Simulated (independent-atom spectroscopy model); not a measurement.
Calculated thin-foil intensities (RBEB ionisation, xraylib yields and rates) for an ideal detector. Only a fixed set of main lines is modelled (Kα, Kβ; from Sc Lℓ, Lη, Lα, Lβ1-4,6,15, Lγ1-3; from Gd Mα and Mβ, which are rough), and Siegbahn partners within 80 eV are merged at their weighted mean. Lines under 0.5 % are left out. Conditions: 100 keV beam, spectrum up to 20 keV.

Task: Every element of the compound shows at least one peak. Which elements are present, and in what ratio?

```
energy (keV)  relative intensity
       0.678                 2.1
       0.693                0.57
       0.776                24.3
       0.791                 7.0
       0.866                 1.3
       1.254                22.2
       4.453                 4.0
       4.929                 1.2
       5.031               100.0
       5.489                43.8
       5.497                 6.6
       5.593                10.0
       5.660                0.90
       5.851                16.4
       6.327                 7.4
       6.610                 3.9
       6.925                25.8
       7.649                 3.5
```

In this model the signal per atom, relative to the largest, is 1.00 for the peak at 6.925, 0.863 for the peak at 1.254, 0.970 for the peak at 5.031.

Result: Pr₄MgCo. Assignments: 0.678 Co Lℓ, 0.693 Co Lη, 0.776 Co Lα1,2, 0.791 Co Lβ1, 0.866 Co Lβ3,4, 1.254 Mg Kα1,2, 4.453 Pr Lℓ, 4.929 Pr Lη, 5.031 Pr Lα1,2, 5.489 Pr Lβ1, 5.497 Pr Lβ4, 5.593 Pr Lβ3, 5.660 Pr Lβ6, 5.851 Pr Lβ2,15, 6.327 Pr Lγ1, 6.610 Pr Lγ2,3, 6.925 Co Kα1,2, 7.649 Co Kβ1,3. Intensity over signal per atom gives Co 25.8/1.00 ≈ 26, Mg 22.2/0.863 ≈ 26, Pr 100.0/0.970 ≈ 100, in the ratio 1 : 1 : 4.
